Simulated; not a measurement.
Values for one crystal, relaxed and computed with HSE06 (plane waves, PAW); other levels are named.

Volume per atom: 14.28 Å³
Band gap: 4.06 eV (indirect)
Bulk modulus (Birch–Murnaghan fit): 99.0 GPa
Valence-band maximum: at Γ
Smallest direct gap on the standard path: 6.87 eV
Conduction-band minimum: at X (3 equivalent valleys)
Pressure derivative B′: 3.7

### Question
Which of these materials gives this?
(A) BP, zinc blende
(B) SiC, zinc blende
(C) BeS, zinc blende
(D) ZnSe, zinc blende

### Answer
C, BeS, zinc blende

Space group F-43m (zinc blende). Symmetry was held in the HSE06 relaxation. The hybrid was solved on a coarse mesh, the path and, where they were found, the r²SCAN edge points; its band edges are the extreme levels among these.

Potentials: the earlier of the program's two PAW sets. The files were generated under PBE; for other functionals the program regenerates the frozen cores, and for LDA and PBEsol the local potential too.
